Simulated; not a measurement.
A starting guess for CuI:

```xyz
2
Lattice="0.0000 3.0315 3.0315 3.0315 0.0000 3.0315 3.0315 3.0315 0.0000" Properties=species:S:1:pos:R:3 pbc="T T T"
Cu     4.5473     4.5473     4.5473
I      0.0000     0.0000     0.0000
```

Problem. What pressure does DFT-LDA with PAW potentials find here?

Solution. -4.4 GPa.

Problem. Cell and atoms are relaxed under the start's symmetry. What changes?

Solution. The volume shrinks by 9.6 % and the energy changes by -41 meV/atom; space group F-43m. Structure at the end of this first relaxation, on a coarse k-mesh:
```xyz
2
Lattice="0.0000 2.9308 2.9308 2.9308 0.0000 2.9308 2.9308 2.9308 0.0000" Properties=species:S:1:pos:R:3 pbc="T T T"
Cu     4.3962     4.3962     4.3962
I      0.0000     0.0000     0.0000
```

The LDA relaxation kept the symmetry of its start. The run is not spin-polarised. Spin–orbit coupling is left out wherever it is not named.

Potentials: the earlier of the program's two PAW sets. The files were generated under PBE; for other functionals the program regenerates the frozen cores, and for LDA and PBEsol the local potential too.
